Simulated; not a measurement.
C:
Space group Ibam (No. 72); a = 2.664 Å, b = 5.559 Å, c = 4.668 Å, α = β = γ = 90.00°

```csv
atom,site,symmetry,x,y,z
C,8j,..m,0.3254,0.3299,0.0000
C,4a,222,0.0000,0.0000,0.2500
```
(The calculation used a cell of 6 atoms; values per cell refer to that cell.)

Relaxed at zero pressure with DFT-PBE with PAW potentials.

Task: The volume is raised by 6 % and shape and atoms relax at that volume. What pressure results, and how do the axes share the change?

Result: -19.2 GPa; a 2.3 %, b 1.9 %, c 1.6 %; the energy rises by 22 meV/atom.

Task: The gap sampled on the k-mesh is 2.88 eV before. And after?

Result: 3.00 eV.

Task: Give the new structure.

Result: 
Space group Ibam (No. 72); a = 2.726 Å, b = 5.665 Å, c = 4.744 Å, α = 90.00°, β = 90.00°, γ = 90.00°

| atom | site | symmetry | x | y | z |
|---|---|---|---|---|---|
| C | 8j | ..m | 0.3308 | 0.3300 | 0.0000 |
| C | 4a | 222 | 0.0000 | 0.0000 | 0.2500 |

The phase is kept; no other phase was compared at this pressure.

The start of the workflow was typed in or built on a structure type; neither database checked (COD, Materials Project) lists it. It is not the phase usual at ambient conditions (space group No. 194, 227). The cell was relaxed with PBE under the symmetry of its start; whether a distortion lowers the energy is not shown. The volume moved by 20 % from the start of the relaxation.

Potentials: the earlier of the program's two PAW sets.
